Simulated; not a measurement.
Input file for the program:

Input:
```yaml
crystal:
  lattice:
    - [2.5217591434, 0.0, 0.0]
    - [-1.2608795717, 2.1839074804, 0.0]
    - [0.0, 0.0, 26.0]
  periodic: [true, true, false]
  atoms:
    - { symbol: Pd, position: [0.0, 0.0, 0.5] }
kpoints:
  mp_grid: { grid: [30, 30, 1] }
basis: { xc_grid: 2 }
hamiltonian:
  xc: pbe
  pseudopotentials: { kind: paw }
scf:
  occupations: { method: gaussian, width: 0.1 }
relax:
  f_tol: 0.005
  max_steps: 150
output:
  eigenvalues: true
  stress: true
  write_potential: true
  volumetric_format: []
```

Output (shortened):

```
WARN output.stress: scf.convergence.dr2_threshold = 1e-7 eV (the SCF's general default) is looser than the 1e-10 eV advised for a printed stress (1e-10 eV for …
Pseudopotential: Pd, paw, valence charge 18
Functional definition: PBE
Crystal: 1 atoms, lattice volume = 143.190 Å³
Basis set: ecut = 420 eV, 2805 PW (Γ), exchange–correlation on 36×36×360 points (8 copies of the dense FFT grid, shifted against one another)
Bands: 13, of which v1, the nominal top of the filled ones, is band 9 counted from 1 (8 counted from 0)
Symmetry: 24 space group operations
Space group: P6/mmm (ITA 191), of the structure as read, at distance tolerance 5.2e-5 Å
k-points: 91 of 900
SCF iter   1: F=—  HF=-6971.702254 eV  |F-HF|=—  |Δ(HF+E_count)|=         —  Δρ=3.54e-3  dr2=8.18e-3  ethr=1.77e-3  ⟨swp⟩=9.9  Hψ=10302  notcnv=0
preconditioner: auto → LDOS
SCF iter   2: F=—  HF=-6971.701987 eV  |F-HF|=—  |Δ(HF+E_count)|=   2.67e-4  Δρ=2.78e-3  dr2=5.57e-3  ethr=4.55e-5  ⟨swp⟩=3.3  Hψ=3839  notcnv=0  defer=11
SCF iter   3: F=—  HF=-6971.700865 eV  |F-HF|=—  |Δ(HF+E_count)|=   1.12e-3  Δρ=2.94e-4  dr2=7.81e-5  ethr=3.09e-5  ⟨swp⟩=3.7  Hψ=2825  notcnv=0  defer=10
SCF iter   4: F=—  HF=-6971.700938 eV  |F-HF|=—  |Δ(HF+E_count)|=   7.37e-5  Δρ=8.49e-5  dr2=4.12e-6  ethr=4.34e-7  ⟨swp⟩=3.8  Hψ=2965  notcnv=0  defer=10
SCF iter   5: F=—  HF=-6971.700947 eV  |F-HF|=—  |Δ(HF+E_count)|=   8.95e-6  Δρ=1.98e-5  dr2=5.10e-7  ethr=2.29e-8  ⟨swp⟩=3.8  Hψ=2927  notcnv=0  defer=10
iter 6 did not close the SCF: its close was put off until two iterations running show no level that it waits for move by more than its bar …
SCF iter   6: F=-6971.700948 eV  HF=-6971.700948 eV  |F-HF|=1.23e-7  |Δ(HF+E_count)|=   7.36e-7  Δρ=4.25e-6  dr2=2.44e-8  ethr=5.56e-10  ⟨swp⟩=23.6  Hψ=13295  notcnv=0
iter 7 did not close the SCF: its close was put off until two iterations running show no level that it waits for move by more than its bar …
SCF iter   7: F=-6971.700948 eV  HF=-6971.700948 eV  |F-HF|=3.28e-9  |Δ(HF+E_count)|=   1.28e-7  Δρ=1.73e-6  dr2=3.30e-9  ethr=1.36e-10  ⟨swp⟩=13.2  Hψ=9779  notcnv=0
SCF iter   8: F=-6971.700948 eV  HF=-6971.700948 eV  |F-HF|=1.31e-9  |Δ(HF+E_count)|=   3.94e-9  Δρ=8.23e-8  dr2=1.14e-11  ethr=1.83e-11  ⟨swp⟩=10.7  Hψ=9231  notcnv=0
SCF 1 converged in 8 iterations: F = -6971.700948 eV  dr2 = 1.14e-11
relax step   1: F+E_penalty+E_count = -6971.70094821 eV  Δ(F+E_penalty+E_count) = +0.000e0 eV  max|allowed force component| = 0.000e0 eV/Å  Δτ_max = 0.0000 Å  (8 SCF iters, accepted)
SCF converged after 8 iterations
Free energy (F): -6971.700948 eV
Harris-Foulkes:  -6971.700948 eV  (|F-HF|=1.31e-9)
Internal energy: -6971.690493 eV  (E = F + TS)
E sigma→0 (E₀):  -6971.695721 eV
Entropy (-TS):   -0.010455 eV (-10.455 meV/atom)
Fermi energy:    -6.094861 eV
--- Per-component energies (eV) ---
  E_band       = -595.529687
  E_kinetic    = 515.858240
  E_local      = -33587.196137  (includes V_loc(G=0)·N_el)
  E_nonlocal   = 217.319110
  E_hartree    = 16400.194602
  E_xc         = -168.473823
  E_vxc        = -211.237037  (∫ρ·V_xc dr)
  E_paw        = -3750.831821  (= ΣΔE_a)
  E_vpaw       = -330.662787  (= ΣTr[D̂ρ^β])
  E_aug_tail   = 0.000196  (compensation charges beyond the density's cutoff)
  E_ewald      = 13401.439141
  E_smearing   = -0.010455  (= −TS)
  E_closure    = 0.000000  (closes the sum)
  Σ components = -6971.700948   (vs F -6971.700948, Δ=0.00e0)
  [band-id]    e_kinetic+e_local+e_nonlocal+2·e_hartree+e_vxc+e_vpaw+e_augmentation_tail = -595.529211   (vs E_band -595.529687, Δ=4.76e-4)
--- Forces (eV/Å), atoms counted from 1 ---
  atom   1  Pd     0.00000000     0.00000000     0.00000000
  max |Σ_I F_I| component: 0.0 eV/Å
--- 2D stress c σ (N/m, compression-positive) ---
        7.176096       0.000000       0.000000
        0.000000       7.176096       0.000000
        0.000000       0.000000       0.000000
  P = ½ c Tr σ = 7.1761 N/m
--- Band table (eV; the first three rows and the last of 91) ---
  k-point 0: bands = ["-89.9174", "-55.4592", "-55.4592", "-55.1704", "-11.7705", "-8.8068", "-8.8068", "-7.9196", "-5.9013", "-5.9013", "-4.2148", "-0.2710", "0.0793"]
  k-point 1: bands = ["-89.9161", "-55.4679", "-55.4612", "-55.1692", "-11.7219", "-8.8318", "-8.7729", "-7.9009", "-6.0234", "-5.9095", "-4.0856", "-0.2374", "0.1170"]
  k-point 2: bands = ["-89.9124", "-55.4936", "-55.4673", "-55.1656", "-11.5794", "-8.9023", "-8.6719", "-7.8448", "-6.3159", "-5.9336", "-3.7703", "-0.1363", "0.2298"]
  k-point 90: bands = ["-89.7863", "-56.0030", "-56.0030", "-55.0468", "-8.8630", "-8.8630", "-8.4954", "-8.4954", "-6.5475", "4.0182", "4.0182", "4.5490", "6.4917"]
--- Relaxed structure (1 steps of the walk, 1 accepted, 0 SCFs on fresh bases) ---
  F+E_penalty+E_count = -6971.70094821 eV   max|allowed force component| = 0.000e0 eV/Å
  cell:  # Å, volume = 143.1895 Å³
    - [2.5217591433941773, 0.0, 0.0]
    - [-1.2608795716970886, 2.1839074804050425, 0.0]
    - [0.0, 0.0, 26.0]
  atoms:
    - { symbol: Pd, position: [0.0, 0.0, 0.5] }
```

Cost: around 21 core-seconds (rough) on shared cores.

This run is a variant of the relaxed cell: strain -4 % along x, -4 % along y, atoms relaxed.

The layer was typed in or built on a layer type; whether it exists free-standing was not checked. It is flat by the symmetry kept. The strained cell keeps its size and symmetry.

Potentials: the later of the program's two PAW sets.

The program is a plane-wave DFT code.
